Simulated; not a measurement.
**Magnetic orders of Cr$_{3}$Ni**

Method: DFT r2SCAN, scalar-relativistic, plane waves, PAW.

```yaml
crystal:
  lattice:
    - [0.00000, 2.87993, 2.87993]
    - [2.87993, 0.00000, 2.87993]
    - [2.87993, 2.87993, 0.00000]
  atoms:
    - { symbol: Cr, position: [0.75000, 0.75000, 0.75000] }
    - { symbol: Cr, position: [0.25000, 0.25000, 0.25000] }
    - { symbol: Cr, position: [0.50000, 0.50000, 0.50000] }
    - { symbol: Ni, position: [0.00000, 0.00000, 0.00000] }
```

```
plane-wave cutoff                               : 500 eV
Γ-centred k-mesh                                : 12×12×12
occupation rule                                 : Gaussian smearing, 0.1 eV
list of starting moments (μB, in atom order)    : 3 3 3 2
check for lower electronic states after the SCF : off
```

All runs keep this geometry, which isn't relaxed for the lowest state (largest force there 0.000 eV/Å, pressure 8.5 GPa) and needn't be a stable compound; relaxing each order would shift the differences by some 30 meV/atom, going by the pressures and a bulk modulus of about 150 GPa. Signs run over the atoms with starting moments. r2SCAN tends to overstate moments in metals, so a weak moment here may be absent in the real material. Site moments are spin moments in atom-centred spheres that scale with the neighbour distance. The states are those that the runs reached from these starts; a lower one can exist.

| start | ends | energy above lowest (meV/atom) | site moments (μB) | gap on mesh (eV) | P (GPa) |
| --- | --- | --- | --- | --- | --- |
| no spin | non-magnetic | 366 | none over 0.05 | metal | -14.4 |
| ferromagnetic | ferrimagnetic | 0.00 | Cr +2.59 (×2), Cr -2.16, Ni +0.89 | metal | 8.5 |
| ferrimagnetic in the cell, signs ++-+ | ferrimagnetic | 0.00 | Cr +2.59 (×2), Cr -2.16, Ni +0.89 | metal | 8.5 |

Cost: 3 runs of about 2.6 core-minutes in all, on Arm Neoverse V2 (shared hosts).